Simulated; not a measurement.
SiO2:
```cif
data_O4Si2
_chemical_formula_sum 'Si2 O4'
_space_group_name_H-M_alt 'P42/mnm'
_space_group_IT_number 136
_space_group_name_Hall '-P 4n 2n'
_cell_length_a 4.18519
_cell_length_b 4.18519
_cell_length_c 2.66884
_cell_angle_alpha 90.000
_cell_angle_beta 90.000
_cell_angle_gamma 90.000
loop_
_atom_site_label
_atom_site_type_symbol
_atom_site_symmetry_multiplicity
_atom_site_Wyckoff_symbol
_atom_site_fract_x
_atom_site_fract_y
_atom_site_fract_z
_atom_site_occupancy
Si1 Si 2 a 0.00000 0.00000 0.00000 1
O1 O 4 f 0.30610 0.30610 0.00000 1
```

Relaxed at zero pressure with DFT-r²SCAN with PAW potentials.

Task: The volume is raised by 3 % and shape and atoms relax at that volume. What pressure results, and how do the axes share the change?

Result: -8.2 GPa; a 1.2 %, b 1.2 %, c 0.5 %; the energy rises by 6 meV/atom.

Task: The gap sampled on the k-mesh is 6.51 eV before. And after?

Result: 6.06 eV.

Task: Give the new structure.

Result: 
Space group P4₂/mnm (No. 136); a = b = 4.237 Å, c = 2.682 Å, α = β = γ = 90.00°

```csv
atom,site,symmetry,x,y,z
Si,2a,m.mm,0.0000,0.0000,0.0000
O,4f,m.2m,0.3075,0.3075,0.0000
```

The phase is kept; no other phase was compared at this pressure.

Space group P4_2/mnm (rutile). This is a known high-pressure phase of the composition, computed here at zero pressure and temperature. Symmetry was held in the r²SCAN relaxation; of distortions, only those at the zone centre were tested.

Potentials: the later of the program's two PAW sets.
